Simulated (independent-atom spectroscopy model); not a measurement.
**X-ray reflectivity of BN / CaF₂ / Al₂O₃ / SiO₂**

Model calculation of the specular X-ray reflectivity by Parratt recursion with Névot-Croce roughness and Henke factors; no beam divergence or background; θ is the grazing angle of incidence, not 2θ. Photon energy 8047.8 eV; layers from the top.

```
layer  density (g/cm³)  thickness (nm)  roughness of its top (nm)
   BN             1.88            1.93                       0.64
 CaF₂             2.95            17.3                       0.48
Al₂O₃             3.92            19.3                       0.94
 SiO₂              2.2       substrate                       0.45
```

| θ (°) | log₁₀ R |
| --- | --- |
| 0.08 | -0.01 |
| 0.11 | -0.01 |
| 0.14 | -0.02 |
| 0.17 | -0.02 |
| 0.2 | -0.03 |
| 0.23 | -0.06 |
| 0.26 | -0.16 |
| 0.29 | -1.05 |
| 0.32 | -0.64 |
| 0.35 | -1.62 |
| 0.38 | -1.55 |
| 0.41 | -1.72 |
| 0.44 | -3.68 |
| 0.47 | -1.98 |
| 0.5 | -2.02 |
| 0.53 | -2.86 |
| 0.56 | -2.64 |
| 0.59 | -2.43 |
| 0.62 | -2.98 |
| 0.65 | -3.76 |
| 0.68 | -2.88 |
| 0.71 | -2.99 |
| 0.74 | -4.02 |
| 0.77 | -3.55 |
| 0.8 | -3.20 |
| 0.83 | -3.52 |
| 0.86 | -4.34 |
| 0.89 | -3.74 |
| 0.92 | -3.70 |
| 0.95 | -4.43 |
| 0.98 | -4.70 |
| 1.01 | -3.98 |
| 1.04 | -4.04 |
| 1.07 | -4.41 |
| 1.1 | -4.37 |
| 1.13 | -4.35 |
| 1.16 | -4.78 |
| 1.19 | -5.00 |
| 1.22 | -4.64 |
| 1.25 | -4.70 |
| 1.28 | -4.82 |
| 1.31 | -4.63 |
| 1.34 | -4.69 |
| 1.37 | -5.27 |
| 1.4 | -5.32 |
| 1.43 | -4.85 |
| 1.46 | -4.99 |
| 1.49 | -5.66 |
| 1.52 | -5.09 |
| 1.55 | -4.84 |

The reflectivity stays below one half from 0.29° on. Away from its ends the grid shows 13 minima deeper than 0.02 in log₁₀ R, and log₁₀ R is -4.8 at 1.55°. Above the critical angle this step would barely resolve the fastest fringes.
